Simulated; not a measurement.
An unnamed-code run. Input:

Unnamed-code input:
```yaml
crystal:
  lattice:
    - [5.3035185784, 0.0, 0.0]
    - [0.0, 5.3035185784, 0.0]
    - [0.0, 0.0, 5.3035185784]
  atoms:
    - { symbol: Sn, position: [0.0, 0.0, 0.0] }
    - { symbol: Sn, position: [0.5, 0.5, 0.5] }
    - { symbol: Nb, position: [0.25, 0.0, 0.5] }
    - { symbol: Nb, position: [0.5, 0.75, 0.0] }
    - { symbol: Nb, position: [0.75, 0.0, 0.5] }
    - { symbol: Nb, position: [0.5, 0.25, 0.0] }
    - { symbol: Nb, position: [0.0, 0.5, 0.75] }
    - { symbol: Nb, position: [0.0, 0.5, 0.25] }
kpoints:
  mp_grid: { grid: [8, 8, 8] }
hamiltonian:
  xc: r2scan
  pseudopotentials: { kind: paw }
scf:
  occupations: { method: gaussian, width: 0.1 }
relax:
  f_tol: 0.002
  max_steps: 60
  cell: { stress_tol: 0.015 }
output: { eigenvalues: true }
```

Output (shortened):

```
Relaxation: its limit of steps is 60 (relax.max_steps)
Pseudopotentials: kind: paw
Pseudopotential: Sn, paw, valence charge 14
Pseudopotential: Nb, paw, valence charge 13
Functional definition: r2SCAN
Crystal: 8 atoms, lattice volume = 149.174 Å³
Basis set: ecut = 500 eV, 3791 PW (Γ), exchange–correlation on 160×160×160 points (64 copies of the dense FFT grid, shifted against one another)
Bands: 64, of which v1, the nominal top of the filled ones, is band 53 counted from 1 (52 counted from 0)
Symmetry: 48 space group operations
Space group: Pm-3n (ITA 223), of the structure as read, at distance tolerance 5.3e-5 Å
k-points: 35 of 512
PAW frozen core: Sn, regenerated for the run's functional
PAW frozen core: Nb, regenerated for the run's functional
Initial wavefunctions: pseudopotential atomic-orbital guess
Eigensolver: davidson
Functional: x = r2scan, c = r2scan; τ floored in thin density (d = 2e-4 eV/Å³)
all-band conjugate gradients solve this SCF's bands
SCF 1 converged in 7 iterations: F = -39460.903725 eV  dr2 = 1.38e-8
relax step   1: F+E_penalty+E_count = -39460.90372493 eV  Δ(F+E_penalty+E_count) = +0.000e0 eV  max|allowed force component| = 1.808e-17 eV/Å  Δτ_max = 0.0000 Å  P = +0.056 GPa  Ω = 149.174 Å³  (7 SCF iters, dr2 threshold 1.00e-7 eV, accepted)
density extrapolation: transplant  |δρ|_rms = 5.225e-2 e/Å³  SAD shift = 1.323e-3 e/Å³
Crystal: 8 atoms, lattice volume = 149.374 Å³
Initial density: handed on by an earlier stage of this run
Initial wavefunctions: those handed on with the density
SCF 2 converged in 5 iterations: F = -39460.903557 eV  dr2 = 1.21e-9
relax step   2: F+E_penalty+E_count = -39460.90355725 eV  Δ(F+E_penalty+E_count) = +1.677e-4 eV  max|allowed force component| = 2.440e-17 eV/Å  Δτ_max = 0.0000 Å  P = -0.172 GPa  Ω = 149.374 Å³  energy of the carried Pulay correction = -9.474e-5 eV  (5 SCF …
density extrapolation: transplant  |δρ|_rms = 5.223e-2 e/Å³  SAD shift = 9.984e-4 e/Å³
Crystal: 8 atoms, lattice volume = 149.223 Å³
SCF 3 converged in 8 iterations: F = -39460.903710 eV  dr2 = 6.65e-12
relax step   3: F+E_penalty+E_count = -39460.90371031 eV  Δ(F+E_penalty+E_count) = +1.462e-5 eV  max|allowed force component| = 4.062e-17 eV/Å  Δτ_max = 0.0000 Å  P =  0.000 GPa  Ω = 149.223 Å³  energy of the carried Pulay correction = -2.321e-5 eV  (8 SCF iters, accepted)
Crystal: 8 atoms, lattice volume = 149.223 Å³
Initial wavefunctions: pseudopotential atomic-orbital guess (no wavefunctions were taken with the density)
SCF 4 converged in 3 iterations: F = -39460.903742 eV  dr2 = 1.75e-12
relax step   4: F+E_penalty+E_count = -39460.90374212 eV  Δ(F+E_penalty+E_count) = -3.181e-5 eV  max|allowed force component| = 6.165e-17 eV/Å  Δτ_max = 0.0000 Å  P = +0.000 GPa  Ω = 149.223 Å³  stress off target by 4.76e-5 GPa  SCF on the basis re-selected …
SCF converged after 3 iterations
Stability not checked: this state was not tested for a lower state beside it, because too few of the mixer's solves of this state at the end of the SCF gave a …
Free energy (F): -39460.903742 eV
Harris-Foulkes:  -39460.903742 eV  (|F-HF|=7.28e-12)
Internal energy: -39460.836971 eV  (E = F + TS)
E sigma→0 (E₀):  -39460.870357 eV
Entropy (-TS):   -0.066771 eV (-8.346 meV/atom)
Fermi energy:    17.007956 eV
--- Per-component energies (eV) ---
  E_band       = -545.058333
  E_kinetic    = 2739.980554
  E_local      = -5428.812110  (includes V_loc(G=0)·N_el)
  E_nonlocal   = 653.582778
  E_hartree    = 2203.595247
  E_xc         = -1767.246684
  E_vxc        = -1629.252042  (∫ρ·V_xc dr)
  E_paw        = -26868.445873  (= ΣΔE_a)
  E_vpaw       = -1389.878965  (= ΣTr[D̂ρ^β])
  E_aug_tail   = 0.000024  (compensation charges beyond the density's cutoff)
  E_vtau       = 102.130967  (kinetic-family band-sum trace: ∫τ·v_τ [+ j·A + Jᵃ·Aᵃ] dr)
  E_ewald      = -10993.806963
  E_core_change = 0.316055  (= ΣΔE_core)
  E_smearing   = -0.066771  (= −TS)
  E_closure    =  0.000000  (closes the sum)
  Σ components = -39460.903742   (vs F -39460.903742, Δ=0.00e0)
--- Forces (eV/Å), atoms counted from 1 ---
  atom   1  Sn     0.00000000     0.00000000     0.00000000
  atom   2  Sn     0.00000000     0.00000000     0.00000000
  atom   3  Nb     0.00000000     0.00000000     0.00000000
  atom   4  Nb     0.00000000     0.00000000     0.00000000
  atom   5  Nb     0.00000000     0.00000000     0.00000000
  atom   6  Nb     0.00000000     0.00000000     0.00000000
  atom   7  Nb     0.00000000     0.00000000     0.00000000
  atom   8  Nb     0.00000000     0.00000000     0.00000000
  max |Σ_I F_I| component: 9.25e-18 eV/Å
--- Stress (GPa, compression-positive) ---
        0.000048       0.000000       0.000000
        0.000000       0.000048       0.000000
        0.000000       0.000000       0.000048
  P = ⅓ Tr σ = 0.0000 GPa (0.000 kbar)
  The stress holds the Pulay correction. Without it, at fixed plane waves, as pw.x and ABINIT print it: P = -0.0757 GPa
  The stress includes an estimate of the error left by incomplete SCF convergence (largest component  0.0000 GPa …
--- Band table (eV; the first three rows and the last of 35) ---
  k-point 0: bands = ["-39.4069", "-39.3296", "-39.3296", "-39.0967", "-39.0967", "-39.0967", "-15.6346", "-15.6346", "-15.4784", "-14.8988", "-14.8988", "-14.8988", "-14.5308", "-14.5308", "-14.5308", "-14.5063", "-14.5063", "-14.5063", "-14.4120", …
  k-point 1: bands = ["-39.4020", "-39.3318", "-39.3230", "-39.1066", "-39.0967", "-39.0967", "-15.6321", "-15.6015", "-15.4552", "-14.8971", "-14.8971", "-14.8818", "-14.5546", "-14.5546", "-14.5263", "-14.5208", "-14.4787", "-14.4787", "-14.4171", …
  k-point 2: bands = ["-39.3896", "-39.3381", "-39.3024", "-39.1345", "-39.0967", "-39.0967", "-15.6247", "-15.5742", "-15.3181", "-14.8934", "-14.8934", "-14.8353", "-14.5774", "-14.5774", "-14.5619", "-14.5135", "-14.4485", "-14.4485", "-14.4296", …
  k-point 34: bands = ["-39.2279", "-39.2279", "-39.2279", "-39.2279", "-39.2279", "-39.2279", "-14.8325", "-14.8325", "-14.7889", "-14.7889", "-14.7889", "-14.7889", "-14.7889", "-14.7889", "-14.5189", "-14.5189", "-14.5189", "-14.5189", "-14.5189", …
  band table: 64 of 64 bands, residual norms ≤ 1.0e-3 eV
--- Relaxed structure (3 steps of the walk, 2 accepted, 1 SCFs on fresh bases) ---
  F+E_penalty+E_count = -39460.90374212 eV   max|allowed force component| = 6.165e-17 eV/Å   (the final SCF, on the basis selected at the relaxed cell)
to start a new deck from the relaxed geometry:
  cell:  # Å, volume = 149.2228 Å³
    - [5.304099856680227, 0.0, 0.0]
    - [0.0, 5.304099856680227, 0.0]
    - [0.0, 0.0, 5.304099856680227]
  atoms:
    - { symbol: Sn, position: [0.0, 0.0, 0.0] }
    - { symbol: Sn, position: [0.5, 0.5, 0.5] }
    - { symbol: Nb, position: [0.25, 0.0, 0.5] }
    - { symbol: Nb, position: [0.5, 0.75, 0.0] }
    - { symbol: Nb, position: [0.75, 0.0, 0.5] }
    - { symbol: Nb, position: [0.5, 0.25, 0.0] }
    - { symbol: Nb, position: [0.0, 0.5, 0.75] }
    - { symbol: Nb, position: [0.0, 0.5, 0.25] }
```

Cost: roughly 3 core-minutes on shared cores.

The r²SCAN relaxation kept the symmetry of its start. The run is not spin-polarised. Scalar-relativistic: spin–orbit coupling is off unless named, which matters more the heavier the elements.

Potentials: the later of the program's two PAW sets.

The unnamed code is a plane-wave DFT program.
